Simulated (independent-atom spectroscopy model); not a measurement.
Model calculation of the angle-resolved photoelectron peak ratio of a uniform film on a substrate, with effective attenuation lengths from TPP-2M inelastic mean free paths (nominal band gaps) corrected for elastic scattering by the single-scattering albedo, Dirac-Hartree-Slater cross sections, magic-angle geometry in the dipole approximation. Angles are from the surface normal. Film SiO₂ (2.13 g/cm³) on Al₂O₃ (3.95 g/cm³), photon energy 5414.7 eV, peaks Si 1s (film) and Al 1s (substrate).

Attenuation lengths: 8.15 nm for the film peak in the film, 8.70 nm for the substrate peak in the film and 6.94 nm in the substrate.

Q: The model is R = R∞·[1 − exp(−d/(L_f cos θ))]/exp(−d/(L_s cos θ)), with L_f and L_s the lengths of the film and substrate peaks in the film, and R∞ = 0.7079 the ratio of the two bulk signals. How thick is the film?

```
emission angle (°)  film/substrate ratio
                 0                 0.395
                10                 0.403
                20                 0.426
                30                 0.472
                40                 0.551
                45                 0.612
                50                 0.695
                55                 0.812
```

A: d = 3.7 nm. At normal emission 1 − exp(−d/L_f) = 0.365 and exp(−d/L_s) = 0.654, which gives R ≈ 0.395.
